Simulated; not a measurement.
MgCdO2 in space group P3m1 (No. 156; Cd on 1b, O on 1b, Mg on 1c, O on 1c) at seven volumes, PBE in a plane-wave PAW code, shape and atoms relaxed at each. One row is withheld.

```csv
V (Å³/atom),P (GPa),gap on the k-mesh (eV)
13.183,11.07,0.88
13.617,6.83,0.87
14.052,3.17,0.85
14.486,0.00,0.84
14.921,?,?
15.356,-5.07,0.81
15.790,-7.08,0.79
```

Question: Fit the shown pressures and predict the withheld one.

Answer: Third-order Birch–Murnaghan: P = (3/2)B₀(x^(7/2) − x^(5/2))[1 + (3/4)(B′ − 4)(x − 1)] with x = (V₀/V)^(2/3). Least squares on the six rows gives V₀ = 14.488 Å³/atom, B₀ = 97.50 GPa, B′ = 3.93. At V = 14.921, x = 0.9806 and P = -2.71 GPa. The run itself gave -2.73 GPa.

Question: Do the same for the gap.

Answer: A parabola in y = ln(V/V₀) gives E_g = 0.84 + (-0.5)y + (-1)y² eV; at y = 0.0294 that is 0.82 eV. The run gave 0.82 eV.

The start of the workflow was typed in or built on a structure type; neither database checked (COD, Materials Project) lists it. Its standing as an ambient phase is unchecked. The PBE relaxation kept the symmetry of its start; whether a distortion lowers the energy is not shown. Scalar-relativistic: spin–orbit coupling is off unless named, which matters more the heavier the elements.

Potentials: the earlier of the program's two PAW sets.
